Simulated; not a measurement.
AlRu (CsCl type), relaxed and computed with several functionals (plane waves, PAW).

| functional | a (Å) | ΔH_f (eV/atom) | B₀ by P(V) fit (GPa) | K_Hill (GPa) | G_Hill (GPa) | Θ_D (K) |
|---|---|---|---|---|---|---|
| r²SCAN | [?] | [?] | [?] | [?] | [?] | [?] |
| LDA | 2.954 | -0.65 | 231 | 232 | 120 | 539 |
| PBEsol | 2.976 | -0.62 | 219 | 219 | 116 | 531 |

Some entries are withheld; supply them.


- r²SCAN, a (Å): 2.983
- r²SCAN, ΔH_f (eV/atom): -0.71
- r²SCAN, B₀ by P(V) fit (GPa): 220
- r²SCAN, K_Hill (GPa): 221
- r²SCAN, G_Hill (GPa): 118
- r²SCAN, Θ_D (K): 537

All cells were relaxed under the symmetry of their starts (and spin orders); stability against distortions was not tested throughout. Rows with no word on spin ran without spin polarisation. Scalar-relativistic: spin–orbit coupling is off unless named, which matters more the heavier the elements.

Potentials: the later of the program's two PAW sets.

The program is a plane-wave DFT code.

Formation energies count from the lowest solids of the elements computed at the same level, not from gases.
